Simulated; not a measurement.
Consider the following.

KNbO3 (tetragonal-perovskite type, space group P4mm)

Space group P4mm (No. 99); a = b = 3.9925 Å, c = 4.2240 Å, α = β = γ = 90.00°

```json
[
 {"atom": "Nb", "site": "1b", "symmetry": "4mm", "x": "0.5000", "y": "0.5000", "z": "0.4587"},
 {"atom": "K", "site": "1a", "symmetry": "4mm", "x": "0.0000", "y": "0.0000", "z": "0.9411"},
 {"atom": "O", "site": "1b", "symmetry": "4mm", "x": "0.5000", "y": "0.5000", "z": "0.8928"},
 {"atom": "O", "site": "2c", "symmetry": "2mm.", "x": "0.0000", "y": "0.5000", "z": "0.4067"}
]
```

The volume is varied about the relaxed value V₀ at fixed cell shape. The atoms relax within the cell's symmetry.

These are PBE (plane waves to 420 eV, PAW, scalar-relativistic) values and carry that method's errors. k mesh 9×9×8 (Γ-centred), Fermi-Dirac smearing 0.05 eV. E stands for the smeared free energy. Compression counts positive. With the shape held, the modulus is that of even scaling; a crystal free to change shape is softer. KNbO3 is run without spin polarisation. KNbO3 was relaxed with its symmetry unable to fall. This is a high-temperature form of KNbO3. The zero of ΔE is the relaxed starting cell.

The scan covers V/V₀ from 0.900 to 1.100 in 9 points.

What is the fitted pressure derivative B₀′?

5.4.

What bulk modulus at fixed cell shape B₀ follows from a third-order Birch-Murnaghan fit?

126 GPa.

(Under strain, the slope of the energy per volume gives the stress and its curvature an elastic modulus.)
